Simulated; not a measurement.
Si$_{3}$N$_{4}$ in space group Fd-3m (No. 227; Si on 16c, Si on 8b, N on 32e), plane-wave PAW PBEsol, all energies at zero smearing, with the estimated change up to a 700 eV cutoff added, with one set of potentials and settings (totals compare only within such a set). Cell of 14 atoms (6 Si, 8 N): -6772.752 eV.

```json
[
 {"element": "Si", "reference phase": "Fd-3m, 2 atoms in the cell", "E (eV/atom)": "-621.4938"},
 {"element": "N", "reference phase": "Pa-3, 8 atoms in the cell", "E (eV/atom)": "-378.4910"}
]
```

Formation energy per atom, worked out: (-6772.752 − 6×(-621.4938) − 8×(-378.4910))/14 = -1.133 eV/atom (-109 kJ per mol of atoms), at 0 K, without zero-point energy or fitted corrections.

The PBEsol relaxation kept the symmetry of its start; phonons on a q-mesh show no instability. The references are the lowest solids computed at this level, not always the standard phases (solids in place of the gases).

Potentials: the earlier of the program's two PAW sets. The files were generated under PBE; for other functionals the program regenerates the frozen cores, and for LDA and PBEsol the local potential too.
